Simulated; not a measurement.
W$_{2}$Cl$_{2}$N:
```
CELL_PARAMETERS angstrom
      2.92036     0.00000     0.00000
     -1.46018     2.52910     0.00000
      0.00000     0.00000    39.00000
ATOMIC_POSITIONS crystal
  Cl 0.33333 0.66667 0.41539
  W  0.66667 0.33333 0.46297
  N  0.00000 0.00000 0.50000
  W  0.33333 0.66667 0.53703
  Cl 0.66667 0.33333 0.58461
```
Free-standing layer in the xy plane with vacuum along z and no interaction between images.

Relaxed with r²SCAN+D4. Special points in fractions of this cell's reciprocal vectors: Γ (0.000, 0.000, 0.000); M (0.500, 0.000, 0.000); K (0.333, 0.333, 0.000).

List the band energies nearest the Fermi level at these points for DFT-r²SCAN+D4 with PAW potentials.

In eV from the Fermi level; about four levels below and three above (degenerate sets whole), none deeper than 8.9 eV; points with the same levels are listed once.

```json
[
 {"k": "Γ", "below": "-1.18 -1.18 -0.11 -0.11", "above": "1.04 1.04 2.94"},
 {"k": "M", "below": "-4.89 -4.64 -3.93 -2.56", "above": "1.12 1.56 2.16"},
 {"k": "K", "below": "-1.37 -0.72 -0.46 -0.46", "above": "1.41 1.41 2.52"}
]
```

Space group P-3m1 (M2XT2 MXene (fcc sites)-type). The layer was typed in or built on a layer type; whether it exists free-standing was not checked. The cell was relaxed with r²SCAN+D4 under the symmetry of its start; its stability against distortions is not shown here. The workflow began spin-polarised and lost its moments. Scalar-relativistic: spin–orbit coupling is off unless named, which matters more the heavier the elements.

Potentials: the later of the program's two PAW sets.
